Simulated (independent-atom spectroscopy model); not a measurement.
**Angle-resolved photoemission from 1 nm CdTe on InP**

Model calculation of the angle-resolved photoelectron peak ratio of a uniform film on a substrate, with effective attenuation lengths from TPP-2M inelastic mean free paths (nominal band gaps) corrected for elastic scattering by the single-scattering albedo, Dirac-Hartree-Slater cross sections, magic-angle geometry in the dipole approximation. Angles are from the surface normal. Film CdTe (5.73 g/cm³) on InP (4.81 g/cm³), photon energy 1486.7 eV, peaks Te 3d5/2 (film) and In 3d5/2 (substrate).

Attenuation lengths: 1.54 nm for the film peak in the film, 1.72 nm for the substrate peak in the film and 1.98 nm in the substrate.

The ratio is R = R∞·[1 − exp(−d/(L_f cos θ))]/exp(−d/(L_s cos θ)), with L_f and L_s the first two lengths and R∞ = 0.7630 the ratio of the bulk signals, which holds the third.

```tsv
emission angle (°)	film/substrate ratio
0	0.653
10	0.666
20	0.708
30	0.789
40	0.933
45	1.05
50	1.20
55	1.43
```
